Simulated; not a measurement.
Mg:
```
Mg
1.0
    5.84447     0.00000     0.00000
    0.00000     5.84447     0.00000
    0.00000     0.00000    26.00000
Mg
4
Direct
  0.18243   0.68243   0.50000
  0.81757   0.31757   0.50000
  0.31757   0.18243   0.50000
  0.68243   0.81757   0.50000
```
Free-standing layer in the xy plane with vacuum along z and no interaction between images.

Relaxed with PBE.

### Question
Tabulate the total density of states from DFT-PBE with PAW potentials.

### Answer
States/eV per cell of 4 atoms, means over 0.25 eV bins, energy of the bin centre from the Fermi level.

| E (eV) | total |
|---|---|
| -5.05 | 0.00 |
| -4.80 | 1.30 |
| -4.55 | 1.44 |
| -4.30 | 1.44 |
| -4.05 | 1.45 |
| -3.80 | 1.47 |
| -3.55 | 1.49 |
| -3.30 | 1.53 |
| -3.05 | 1.79 |
| -2.80 | 1.25 |
| -2.55 | 0.98 |
| -2.30 | 1.53 |
| -2.05 | 1.52 |
| -1.80 | 1.51 |
| -1.55 | 1.48 |
| -1.30 | 1.54 |
| -1.05 | 1.48 |
| -0.80 | 1.65 |
| -0.55 | 1.73 |
| -0.30 | 3.02 |
| -0.05 | 3.57 |
| 0.20 | 3.28 |
| 0.45 | 2.04 |
| 0.70 | 1.79 |
| 0.95 | 2.92 |
| 1.20 | 3.76 |
| 1.45 | 3.02 |
| 1.70 | 3.13 |
| 1.95 | 2.81 |
| 2.20 | 3.10 |
| 2.45 | 2.90 |
| 2.70 | 4.29 |
| 2.95 | 4.53 |
| 3.20 | 4.26 |

Space group P4/mbm. The layer was typed in or built on a layer type; whether it exists free-standing was not checked. It is flat by the symmetry kept. The PBE relaxation kept the symmetry of its start; its stability against distortions is not shown here.

Potentials: the later of the program's two PAW sets.
